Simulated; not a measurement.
## ThB (CrB-type structure)

The computed numbers are results of LDA, scalar-relativistic (no spin polarisation) in a plane-wave PAW code at 420 eV, Γ-centred 10×10×10 mesh, 0.05 eV Gaussian smearing. The datasets are the program's generated set soft_2.

```cif
data_structure
_symmetry_space_group_name_H-M 'P 1'
_symmetry_Int_Tables_number 1
_cell_length_a 6.8183
_cell_length_b 6.8183
_cell_length_c 3.1990
_cell_angle_alpha 90.000
_cell_angle_beta 90.000
_cell_angle_gamma 148.969
_cell_volume 76.66
loop_
_atom_site_label
_atom_site_type_symbol
_atom_site_fract_x
_atom_site_fract_y
_atom_site_fract_z
_atom_site_occupancy
Th1 Th 0.87548 0.12452 0.25000 1
Th2 Th 0.12452 0.87548 0.75000 1
B1 B 0.52604 0.47396 0.25000 1
B2 B 0.47396 0.52604 0.75000 1
```

The start was a prototype's sites filled with these elements, not a measured cell.

Problem. Which orbitals carry the states at the Fermi level, and how many states are there?

Solution. Within 0.1 eV of it: Th 6d 52 %, Th 5f 22 %, B 2p 13 % (shares among the projected shells). The density of states at the Fermi level is about 3.5 states/eV per cell, averaged over 0.3 eV.

Density of states (tetrahedra, averaged over 0.3 eV; states/eV per cell of 4 atoms; energy in eV from the Fermi level; projections on Löwdin-orthogonalised atomic orbitals, summed over sites):

| E | total | Th 5f | Th 6d | B 2p | Th 7s | Th 6p |
| --- | --- | --- | --- | --- | --- | --- |
| -6.70 | 0.5 | 0.0 | 0.1 | 0.2 | 0.0 | 0.0 |
| -6.40 | 0.4 | 0.0 | 0.1 | 0.2 | 0.0 | 0.0 |
| -6.10 | 0.4 | 0.0 | 0.1 | 0.2 | 0.0 | 0.0 |
| -5.80 | 0.4 | 0.0 | 0.1 | 0.2 | 0.0 | 0.0 |
| -5.50 | 0.4 | 0.0 | 0.1 | 0.2 | 0.0 | 0.0 |
| -5.20 | 0.5 | 0.0 | 0.1 | 0.2 | 0.0 | 0.0 |
| -4.90 | 0.6 | 0.0 | 0.1 | 0.3 | 0.1 | 0.0 |
| -4.60 | 0.7 | 0.0 | 0.1 | 0.4 | 0.1 | 0.0 |
| -4.30 | 0.7 | 0.0 | 0.1 | 0.3 | 0.1 | 0.0 |
| -4.00 | 1.1 | 0.0 | 0.2 | 0.5 | 0.1 | 0.0 |
| -3.70 | 1.3 | 0.1 | 0.3 | 0.6 | 0.2 | 0.1 |
| -3.40 | 2.1 | 0.1 | 0.6 | 1.0 | 0.2 | 0.1 |
| -3.10 | 4.1 | 0.2 | 1.4 | 2.0 | 0.2 | 0.2 |
| -2.80 | 3.2 | 0.2 | 1.1 | 1.6 | 0.1 | 0.1 |
| -2.50 | 3.1 | 0.2 | 1.2 | 1.3 | 0.1 | 0.1 |
| -2.20 | 1.7 | 0.1 | 0.9 | 0.6 | 0.0 | 0.1 |
| -1.90 | 1.8 | 0.1 | 1.0 | 0.5 | 0.1 | 0.0 |
| -1.60 | 2.1 | 0.2 | 1.2 | 0.5 | 0.1 | 0.1 |
| -1.30 | 2.7 | 0.3 | 1.6 | 0.5 | 0.1 | 0.1 |
| -1.00 | 2.8 | 0.3 | 1.6 | 0.5 | 0.2 | 0.1 |
| -0.70 | 2.6 | 0.4 | 1.5 | 0.4 | 0.2 | 0.1 |
| -0.40 | 2.8 | 0.5 | 1.4 | 0.4 | 0.3 | 0.1 |
| -0.10 | 3.5 | 0.7 | 1.8 | 0.5 | 0.2 | 0.1 |
| 0.20 | 2.9 | 0.8 | 1.4 | 0.4 | 0.2 | 0.1 |
| 0.50 | 3.1 | 1.1 | 1.4 | 0.3 | 0.1 | 0.1 |
| 0.80 | 4.2 | 2.1 | 1.4 | 0.4 | 0.1 | 0.1 |
| 1.10 | 4.9 | 2.8 | 1.4 | 0.4 | 0.1 | 0.1 |
| 1.40 | 6.0 | 4.1 | 1.2 | 0.4 | 0.1 | 0.1 |
| 1.70 | 5.9 | 4.3 | 1.0 | 0.3 | 0.1 | 0.1 |
| 2.00 | 8.6 | 6.7 | 1.5 | 0.2 | 0.1 | 0.1 |
| 2.30 | 9.5 | 8.1 | 0.9 | 0.2 | 0.1 | 0.1 |
| 2.60 | 10.9 | 9.7 | 0.6 | 0.2 | 0.1 | 0.1 |
| 2.90 | 11.1 | 10.2 | 0.5 | 0.2 | 0.0 | 0.0 |
| 3.20 | 12.5 | 11.4 | 0.8 | 0.2 | 0.0 | 0.0 |
| 3.50 | 9.4 | 8.3 | 0.9 | 0.2 | 0.0 | 0.0 |
| 3.80 | 8.1 | 6.6 | 1.0 | 0.3 | 0.0 | 0.0 |

For elements this heavy, spin–orbit coupling would shift levels and gaps; it isn't included here.

Run time: the LDA single point behind this (4 atoms in its input) needed 37 s of wall time on 4 threads (processor not recorded). The program was a development build.
